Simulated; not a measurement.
With DFT-PBEsol with PAW potentials, Sr₂ZrTiO₆ in the tetragonal phase (P4/mmm; Pearson symbol tP10) relaxes to a = 4.031 Å, c = 7.995 Å. Sr has 12 nearest neighbours from 2.76 Å (cuboctahedral); Ti has 6 nearest neighbours from 1.91 Å (octahedral). Against the elements it lies at -3.22 eV/atom, with no fitted shifts.

The Kohn–Sham gap is 1.84 eV (indirect). The valence maximum lies at M and the conduction minimum at Γ. HSE06 on the same cell gives 3.35 eV. Gap from PBEsol with spin–orbit coupling: 1.84 eV. Electrons at the band edge weigh 0.44 along x (mₑ). The hole mass is 0.92, 0.92, 25 mₑ (principal values). The magnetic state found is non-magnetic (starting moments vanished).

The bulk modulus is 171 GPa. The relaxed-ion elastic constants in GPa are C11 = 342, C12 = 85.7, C13 = 85.0, C33 = 347, C44 = 87.8, C66 = 88.9. The elastic constants imply a Debye temperature near 622 K. Perturbation theory gives ε∞ = 5.35 (xx = yy), 5.32 (zz). Born charges are Sr +2.55, O -3.06 to -3.01, Ti +6.73, Zr +6.40 e. Without the LO–TO term the highest mode at Γ lies at 774 cm^-1.

The start of the workflow was typed in or built on a structure type; neither database checked (COD, Materials Project) lists it. Its standing as an ambient phase is unchecked. The cell was relaxed with PBEsol under the symmetry of its start. At this level the phase is dynamically unstable (imaginary phonons). The workflow began spin-polarised and lost its moments. The references are the lowest solids computed at this level, not always the standard phases (solids in place of the gases). Scalar-relativistic: spin–orbit coupling is off unless named, which matters more the heavier the elements.

Potentials: the earlier of the program's two PAW sets. The files were generated under PBE; for other functionals the program regenerates the frozen cores, and for LDA and PBEsol the local potential too.
